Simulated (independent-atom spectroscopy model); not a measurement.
Calculated thin-foil intensities (RBEB ionisation, xraylib yields and rates) for an ideal detector. Only a fixed set of main lines is modelled (Kα, Kβ; from Sc Lℓ, Lη, Lα, Lβ1-4,6,15, Lγ1-3; from Gd Mα and Mβ, which are rough), and Siegbahn partners within 80 eV are merged at their weighted mean. Lines under 0.5 % are left out. Conditions: 120 keV beam, spectrum up to 20 keV.

Task: Every element of the compound shows at least one peak. Which elements are present, and in what ratio?

```
energy (keV)  relative intensity
       2.377                 2.1
       2.519                0.60
       2.696                55.0
       2.834                20.0
       2.906                 4.6
       3.001                 3.7
       3.045                 3.7
       3.144                 1.4
       3.272                 1.2
       3.364                0.80
       3.443               100.0
       3.663                42.2
       3.734                17.6
       3.792                0.76
       3.905                11.8
       4.121                0.91
       4.132                 5.1
       4.376                 3.5
       4.649                23.4
       5.042                10.3
       5.062                 1.6
       5.143                 2.4
       5.384                 3.8
       5.792                 1.7
       6.069                0.93
```

In this model the signal per atom, relative to the largest, is 1.00 for the peak at 2.696, 0.909 for the peak at 3.443, 0.850 for the peak at 4.649.

Result: LaSn₄Rh₂. Assignments: 2.377 Rh Lℓ, 2.519 Rh Lη, 2.696 Rh Lα1,2, 2.834 Rh Lβ1, 2.906 Rh Lβ3,4, 3.001 Rh Lβ2,15, 3.045 Sn Lℓ, 3.144 Rh Lγ1, 3.272 Sn Lη, 3.364 Rh Lγ2,3, 3.443 Sn Lα1,2, 3.663 Sn Lβ1, 3.734 Sn Lβ3,4, 3.792 Sn Lβ6, 3.905 Sn Lβ2,15, 4.121 La Lℓ, 4.132 Sn Lγ1, 4.376 Sn Lγ2,3, 4.649 La Lα1,2, 5.042 La Lβ1, 5.062 La Lβ4, 5.143 La Lβ3, 5.384 La Lβ2,15, 5.792 La Lγ1, 6.069 La Lγ2,3. Intensity over signal per atom gives Rh 55.0/1.00 ≈ 55, Sn 100.0/0.909 ≈ 110, La 23.4/0.850 ≈ 27, in the ratio 2 : 4 : 1.
